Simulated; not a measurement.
MgGa2O4:
```yaml
crystal:
  lattice:
    - [0.00000, 4.16981, 4.16981]
    - [4.16981, 0.00000, 4.16981]
    - [4.16981, 4.16981, 0.00000]
  atoms:
    - { symbol: Ga, position: [0.62500, 0.62500, 0.62500] }
    - { symbol: Ga, position: [0.12500, 0.62500, 0.62500] }
    - { symbol: Ga, position: [0.62500, 0.12500, 0.62500] }
    - { symbol: Ga, position: [0.62500, 0.62500, 0.12500] }
    - { symbol: Mg, position: [0.25000, 0.25000, 0.25000] }
    - { symbol: Mg, position: [0.00000, 0.00000, 0.00000] }
    - { symbol: O, position: [0.86371, 0.86371, 0.86371] }
    - { symbol: O, position: [0.40887, 0.86371, 0.86371] }
    - { symbol: O, position: [0.86371, 0.40887, 0.86371] }
    - { symbol: O, position: [0.86371, 0.86371, 0.40887] }
    - { symbol: O, position: [0.38629, 0.38629, 0.38629] }
    - { symbol: O, position: [0.84113, 0.38629, 0.38629] }
    - { symbol: O, position: [0.38629, 0.84113, 0.38629] }
    - { symbol: O, position: [0.38629, 0.38629, 0.84113] }
```

Relaxed with r²SCAN.

**Question.** Give the optical modes at the zone centre with their infrared activity from DFPT, r²SCAN (plane waves, PAW).

**Answer.** Transverse frequencies, without the LO–TO term; a row sums one degenerate level.

| ω (cm⁻¹) | degeneracy | IR ((D/Å)²/amu) | activity |
|---|---|---|---|
| 139 | 3 | 0.00 | IR-inactive |
| 219 | 2 | 0.00 | IR-inactive |
| 226 | 3 | 0.30 | IR |
| 299 | 3 | 0.00 | IR-inactive |
| 310 | 3 | 0.00 | IR-inactive |
| 352 | 2 | 0.00 | IR-inactive |
| 380 | 3 | 151.84 | IR |
| 401 | 1 | 0.00 | IR-inactive |
| 404 | 3 | 14.81 | IR |
| 408 | 3 | 0.00 | IR-inactive |
| 515 | 3 | 0.00 | IR-inactive |
| 547 | 2 | 0.00 | IR-inactive |
| 585 | 3 | 36.99 | IR |
| 612 | 3 | 0.00 | IR-inactive |
| 680 | 1 | 0.00 | IR-inactive |
| 703 | 1 | 0.00 | IR-inactive |

**Question.** How high does the top mode go among those that the LO–TO term moves?

**Answer.** 709 cm⁻¹ for q along x.

Space group Fd-3m (spinel). The cell was relaxed with r²SCAN under the symmetry of its start; of distortions, only those at the zone centre were tested.

Potentials: the later of the program's two PAW sets.
